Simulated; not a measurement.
CoPdO2 (the delafossite PdCoO2, space group R-3m)

```
CELL_PARAMETERS angstrom
      1.43097     0.82617     5.94471
     -1.43097     0.82617     5.94471
      0.00000    -1.65234     5.94471
ATOMIC_POSITIONS crystal
  Pd 0.00000 0.00000 0.00000
  Co 0.50000 0.50000 0.50000
  O  0.11283 0.11283 0.11283
  O  0.88717 0.88717 0.88717
```

Scan: atom 4 (O, nearest neighbour Co at 1.911 Å; its periodic images, 2.9 Å or more away, move with it) is displaced along Cartesian x, direction (1.000, 0.000, 0.000) in Cartesian axes, by s. The other atoms stay.

Computed with PBE (plane waves to 420 eV, PAW, scalar-relativistic). k mesh 13×13×13 (Γ-centred), Fermi-Dirac smearing 0.05 eV. The energy includes the smearing's −TS. With partly filled bands, energies and forces of such displacements shift with the k mesh and the smearing. On this mesh the relaxed cell isn't quite at rest: it carries a pressure of 0.1 GPa (compression positive) at the zero of the scan. CoPdO2 is run without spin polarisation and with no Hubbard U. CoPdO2 was placed on the delafossite prototype, the structure in which this metallic oxide is known. CoPdO2 was relaxed with its symmetry unable to fall. The zero of ΔE is the undisplaced structure. The last digit holds for this mesh only.

```json
[
 {"s (Å)": "-0.190", "ΔE (meV/cell)": "267.7"},
 {"s (Å)": "-0.152", "ΔE (meV/cell)": "171.4"},
 {"s (Å)": "-0.114", "ΔE (meV/cell)": "withheld"},
 {"s (Å)": "-0.076", "ΔE (meV/cell)": "42.9"},
 {"s (Å)": "-0.038", "ΔE (meV/cell)": "10.7"},
 {"s (Å)": "0.000", "ΔE (meV/cell)": "0.0"},
 {"s (Å)": "0.038", "ΔE (meV/cell)": "10.7"},
 {"s (Å)": "0.076", "ΔE (meV/cell)": "42.9"},
 {"s (Å)": "0.114", "ΔE (meV/cell)": "withheld"},
 {"s (Å)": "0.152", "ΔE (meV/cell)": "171.4"},
 {"s (Å)": "0.190", "ΔE (meV/cell)": "267.7"}
]
```

Q: Fit an even polynomial form (powers 2, 4) to the given rows and predict ΔE at s = 0.114.

A: Least squares on the 9 given rows: ΔE = (7425)·s² + (-273.9)·s⁴, in meV/cell with s in Å; root-mean-square residual 0.02 meV/cell. At 0.114 the fit gives 96.4 meV/cell; the calculation gives 96.4 meV/cell, the same to the digits shown. The quadratic term alone would give 96.5 meV/cell.

(For displaced atoms, the force is minus the slope of the energy, and its curvature is a force constant, which sets phonon frequencies.)
